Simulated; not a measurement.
Theory: DFT PBE, scalar-relativistic, plane waves, PAW. The screen uses 420 eV, coarse Γ-centred meshes (up to 0.6 Å⁻¹ on the start cell), Gaussian smearing of 0.2 eV, tolerances of 0.08 eV/Å and 0.8 GPa and 16 steps at most, with the symmetry of each start kept. No spin polarisation. Energies are free energies per atom, good to about 0.1 eV/atom between metallic cells, end volumes are rough, and groups of ends are read at 0.1 Å.

Two unrelaxed guesses for GeBi₅O:

A.

```
Ge Bi O
1.0
    -3.83820    3.83820    2.89829
     3.83820   -3.83820    2.89829
     3.83820    3.83820   -2.89829
Ge Bi O
1 5 1
Direct
  0.25000 0.75000 0.50000
  0.69360 0.69360 0.38719
  0.30640 0.30640 0.61281
  0.30640 0.69360 0.00000
  0.69360 0.30640 0.00000
  0.75000 0.25000 0.50000
  0.00000 0.00000 0.00000
```

B.

```
Ge Bi O
1.0
     4.95424    0.00000    0.00000
     0.00000    4.95424    0.00000
     0.00000    0.00000    8.39341
Ge Bi O
1 5 1
Direct
  0.50000 0.50000 0.50000
  0.00000 0.00000 0.00000
  0.00000 0.50000 0.31092
  0.50000 0.00000 0.31092
  0.00000 0.50000 0.68908
  0.50000 0.00000 0.68908
  0.50000 0.50000 0.00000
```

**Question.** Compare their energies before and after the relaxation.

**Answer.** As given, B is lower by 0.20 eV/atom. Relaxed, A is lower by 0.15 eV/atom, so the order turns round. A goes from I-4m2 at 24.4 Å³/atom to I-4m2 at 30.8 Å³/atom and gains 0.53 eV/atom. B goes from P4/mmm at 29.4 Å³/atom to P4/mmm at 27.7 Å³/atom and gains 0.19 eV/atom. The closest pair in A goes from Ge–Bi at 2.90 Å to Bi–O at 2.46 Å. The closest pair in B goes from Ge–Bi at 2.94 Å to Ge–Bi at 3.09 Å. At the end: counting Bi or Ge atoms around O (for each partner element, those within 1.25 times its shortest distance or 1.15 times the sum of covalent radii, where it is the nearest in units of that sum or under 1.3; the shortest distance is added where it exceeds 1.18 times the sum of covalent radii), A has O 4 and B has O 12 from 3.2 Å. The lowest end among all the guesses of this search lies 0.26 eV/atom under the better of the two.

Spin–orbit coupling, which can matter for Bi, is left out.

Timing: of two of the runs behind this (PBE cell relaxation; inputs of 7 atoms), the shorter took 33 s of wall time and the longer 3 min, on one thread of Arm Neoverse V2. Launch command: `dft run input.yaml --threads 1 --pin off --max-ram 2560MiB --backend cpu --events-out ev --progress --plain --runs-dir out`. The hosts were shared, and the program was a development build.
